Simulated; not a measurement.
Relaxed-ion elastic tensor of GeSe in space group Pnma (No. 62; Ge on 4c, Se on 4c) in GPa (Voigt order), the unnamed program at the r²SCAN+D4 level (PAW); density 5.26 g/cm³, 23.95 Å³ per atom.

|  | 1 | 2 | 3 | 4 | 5 | 6 |
|---|---|---|---|---|---|---|
| 1 | 42.9 | 9.6 | 7.8 | 0.0 | 0.0 | 0.0 |
| 2 | 9.6 | 89.7 | 33.8 | 0.0 | 0.0 | 0.0 |
| 3 | 7.8 | 33.8 | 34.8 | 0.0 | 0.0 | 0.0 |
| 4 | 0.0 | 0.0 | 0.0 | 36.2 | 0.0 | 0.0 |
| 5 | 0.0 | 0.0 | 0.0 | 0.0 | 14.9 | 0.0 |
| 6 | 0.0 | 0.0 | 0.0 | 0.0 | 0.0 | 15.2 |

### Question
Is the crystal mechanically stable?

### Answer
Yes: the smallest eigenvalue of C is 14.9 GPa.

### Question
Work out the Voigt, Reuss and Hill averages.

### Answer
K_V = 30.0, K_R = 23.1, K_H = 26.5; G_V = 21.0, G_R = 16.3, G_H = 18.6 GPa.

### Question
Give Young's modulus, Poisson's ratio, Pugh's ratio and the universal anisotropy index.

### Answer
E = 9KG/(3K + G) = 45.3 GPa; ν = 0.22; K/G = 1.42 (brittle by the Pugh limit of 1.75); A_U = 5G_V/G_R + K_V/K_R − 6 = 1.77.

### Question
Estimate the sound speeds and the Debye temperature.

### Answer
v_l = √((K + 4G/3)/ρ) = 3130 m/s, v_t = √(G/ρ) = 1880 m/s, mean 2080 m/s; Θ = (h/k)(3n/4πV)^(1/3) v_m = 215 K.

### Question
How much does each axis shrink under pressure?

### Answer
Linear compressibilities β_i = Σ_j S_ij (j = 1 to 3): x 19, y -0.14, z 25 per TPa.

The r²SCAN+D4 relaxation kept the symmetry of its start.

Potentials: the earlier of the program's two PAW sets. The files were generated under PBE; for other functionals the program regenerates the frozen cores, and for LDA and PBEsol the local potential too.
